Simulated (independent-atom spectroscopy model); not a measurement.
# EuH₂: photoelectron survey

Material: EuH₂, density 6.003 g/cm³ (from a cell in the Crystallography Open Database). Simulated survey. Each area is atoms × Dirac-Hartree-Slater cross section × dipole angular factor (unpolarised light) × TPP-2M mean free path, with flat transmission and tabulated elemental binding energies, so there are no chemical shifts. The TPP-2M gap parameter is set to 0, which shortens the paths if the solid is an insulator. At this photon energy non-dipole terms are ignored and TPP-2M is extrapolated. Listed are full shells bound by more than 14 eV, with kinetic energy above 150 eV and area above 1 % of the strongest (a doublet is listed only if both partners pass the cuts on binding and kinetic energy, and then whole if its stronger partner passes 1 %); Auger lines and the 2s levels of N, O and F are left out, and shallow levels are bands in real solids.

Conditions: photon energy 2984.3 eV, 90° between source and analyser.

Peaks as binding energy (eV) (assignment, relative intensity): 22.0 (Eu 5p, 5.4), 32.0 (Eu 5s, 2.1), 127.7 (Eu 4d5/2, 22.5), 133.0 (Eu 4d3/2, 16.2), 257.0 (Eu 4p3/2, 24.5), 284.0 (Eu 4p1/2, 12.5), 360.0 (Eu 4s, 10.9), 1127.5 (Eu 3d5/2, 100.0), 1158.6 (Eu 3d3/2, 70.7), 1481.0 (Eu 3p3/2, 67.9), 1614.0 (Eu 3p1/2, 31.1), 1800.0 (Eu 3s, 21.3).

No peak is listed for H: its lines are not excited, lie outside the range or fall under the cut.
